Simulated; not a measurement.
KNbO$_{3}$:
Space group P4mm (No. 99); a = b = 3.943 Å, c = 3.993 Å, α = β = γ = 90.00°

```
atom  site  symmetry       x       y       z
----  ----  --------  ------  ------  ------
Nb      1b       4mm  0.5000  0.5000  0.4421
K       1a       4mm  0.0000  0.0000  0.9309
O       1b       4mm  0.5000  0.5000  0.9119
O       2c      2mm.  0.0000  0.5000  0.4105
```

Relaxed with LDA.

**Question.** Give the optical modes at the zone centre with their infrared and Raman activity from DFPT, LDA (plane waves, PAW).

**Answer.** Transverse frequencies, without the LO–TO term; a row sums one degenerate level.

```tsv
ω (cm⁻¹)	degeneracy	IR ((D/Å)²/amu)	Raman (Å⁴/amu)	activity	symmetry
97i	2	140.18	110	IR+Raman	E
182	1	1.24	0.45	IR+Raman	A1
183	2	3.31	0.083	IR+Raman	E
247	1	37.35	790	IR+Raman	A1
248	2	0.88	32	IR+Raman	E
257	1	0.00	7.9	Raman	B1
516	2	57.02	34	IR+Raman	E
571	1	35.13	1400	IR+Raman	A1
```

**Question.** How high does the top mode go among those that the LO–TO term moves?

**Answer.** 814 cm⁻¹ for q along x, 814 cm⁻¹ for q along y, 830 cm⁻¹ for q along z.

This is a known high-temperature phase of the composition, computed here at zero pressure and temperature. The LDA relaxation kept the symmetry of its start. At this level the phase is dynamically unstable (imaginary phonons). No spin polarisation was allowed.

Potentials: the later of the program's two PAW sets.
